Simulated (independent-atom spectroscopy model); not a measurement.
Photoelectron survey of Sb₂Os

Material: Sb₂Os, density 11.305 g/cm³ (from a cell in the Crystallography Open Database). Simulated survey. Each area is atoms × Dirac-Hartree-Slater cross section × dipole angular factor (unpolarised light) × TPP-2M mean free path, with flat transmission and tabulated elemental binding energies, so there are no chemical shifts. The TPP-2M gap parameter is set to 0, which shortens the paths if the solid is an insulator. Listed are full shells bound by more than 14 eV, with kinetic energy above 150 eV and area above 1 % of the strongest (a doublet is listed only if both partners pass the cuts on binding and kinetic energy, and then whole if its stronger partner passes 1 %); Auger lines and the 2s levels of N, O and F are left out, and shallow levels are bands in real solids.

Input settings:

```yaml
task: "xps"
elements: ["Sb", "Os"]
counts: [2, 1]
density: 11.305   # g/cm^3
photon_energy: 1253.6   # eV
source_analyser_angle: 45   # deg
valence_electrons: 18
tpp_gap_parameter: 0.0   # eV
```

Conditions: photon energy 1253.6 eV, 45° between source and analyser.

Peaks as binding energy (eV) (assignment, relative intensity): 32.1 (Sb 4d5/2, 15.8), 33.3 (Sb 4d3/2, 10.9), 44.5 (Os 5p3/2, 3.2), 50.7 (Os 4f7/2, 33.3), 53.4 (Os 4f5/2, 26.1), 58.0 (Os 5p1/2, 1.3), 84.0 (Os 5s, 1.3), 95.6 (Sb 4p, 19.7), 153.2 (Sb 4s, 5.3), 278.5 (Os 4d5/2, 33.6), 293.1 (Os 4d3/2, 23.0), 470.7 (Os 4p3/2, 14.0), 528.2 (Sb 3d5/2, 100.0), 537.5 (Sb 3d3/2, 68.3), 549.1 (Os 4p1/2, 4.7), 658.2 (Os 4s, 3.6), 766.4 (Sb 3p3/2, 36.9), 812.7 (Sb 3p1/2, 16.3), 940.0 (Sb 3s, 8.6).

Q: How do the shares of the listed intensity compare with the atomic fractions?

A: Sb: 66.1 % of the intensity, 66.7 % of the atoms; Os: 33.9 % of the intensity, 33.3 % of the atoms. Subshell cross sections and mean free paths differ from peak to peak.
